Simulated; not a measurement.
CdSe:
```cif
data_Cd4Se4
_chemical_formula_sum 'Se4 Cd4'
_space_group_name_H-M_alt 'Fm-3m'
_space_group_IT_number 225
_space_group_name_Hall '-F 4 2 3'
_cell_length_a 5.62762
_cell_length_b 5.62762
_cell_length_c 5.62762
_cell_angle_alpha 90.000
_cell_angle_beta 90.000
_cell_angle_gamma 90.000
loop_
_atom_site_label
_atom_site_type_symbol
_atom_site_symmetry_multiplicity
_atom_site_Wyckoff_symbol
_atom_site_fract_x
_atom_site_fract_y
_atom_site_fract_z
_atom_site_occupancy
Se1 Se 4 a 0.00000 0.00000 0.00000 1
Cd1 Cd 4 b 0.50000 0.50000 0.50000 1
```
(The calculation used a cell of 2 atoms; values per cell refer to that cell.)

Relaxed with PBEsol.

Problem. Decompose the optical modes at the zone centre into irreducible representations, and say which are infrared and Raman allowed.

Solution. Point group m-3m: Γ_opt = T1u. Infrared: T1u. Raman: none.

Problem. Assign frequencies (DFPT, PBEsol in a plane-wave PAW code).

Solution. T1u 100 cm⁻¹.

This is a known high-pressure phase of the composition, computed here at zero pressure and temperature. The PBEsol relaxation kept the symmetry of its start; of distortions, only those at the zone centre were tested. As this level gives no gap, phonon frequencies hold no LO–TO term and depend on the k-mesh and smearing (Fermi–Dirac, 0.1 eV here).

Potentials: the later of the program's two PAW sets.
